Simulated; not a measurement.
## Calculated electric field gradients for Bi2Te2PbS2

The cell is a COD entry (perhaps calculated rather than measured), ions relaxed with PBE at fixed cell.

Space group R-3m:H (No. 166); a = 4.2701, c = 40.4129 Å, γ = 120.00°.

| site | Wyckoff | site symmetry | x | y | z |
| --- | --- | --- | --- | --- | --- |
| Bi | 6c | 3m | 0.0000 | 0.0000 | 0.5815 |
| Te | 6c | 3m | 0.0000 | 0.0000 | 0.8706 |
| Pb | 3a | -3m | 0.0000 | 0.0000 | 0.0000 |
| S | 6c | 3m | 0.0000 | 0.0000 | 0.2914 |

One atom of each set is listed; the run and its k-mesh use a cell of 7 atoms with edges of 13.69, 13.69, 13.69 Å.

Level of theory: DFT, PBE, plane waves and PAW, scalar-relativistic, 420 eV cutoff, Γ-centred 8×8×8 k-points, Fermi–Dirac smearing 0.02 eV.

V_zz is the principal component of the electric field gradient with the largest magnitude, η = (V_xx − V_yy)/V_zz and C_Q = eQV_zz/h. ν_Q = 3|C_Q|/[2I(2I − 1)].

²⁰⁹Bi: I = 9/2, Q = -516.0 mb; ³³S: I = 3/2, Q = -69.40 mb. Nuclear quadrupole moments: year-2017 set (Pyykkö).

```
site  atoms                     first shell  C_Q (MHz)     η  ν_Q (MHz)
  Bi      2   3 S at 3.02 Å, 3 Te at 3.05 Å       11.9  0.00      0.494
   S      2  3 Pb at 2.99 Å, 3 Bi at 3.02 Å     -0.007  0.00      0.004
```

An axis of threefold or higher order runs through Bi and S, so V_zz lies along it and η is zero.

Te, Pb have no stable isotope with a ground-state quadrupole moment in the table, so these sites are left out.

Spin–orbit coupling is left out, which by the program's warning shifts gradients at and beside heavy atoms such as Bi by some per cent, and by up to a factor of two. With a gap of 0.3 eV on this mesh, small gradients can still move by 0.1 × 10²¹ V/m² or more as the k-mesh gets denser.

The relaxation (5 steps) took 5.3 min of wall time (5.3 min of CPU time) and 0.91 GiB at its peak, on 1 thread of Arm Neoverse N1 (aarch64; 36 cores open to the job, memory cap 3.0 GiB, no GPU), a shared host with a load of 0.9 a core.
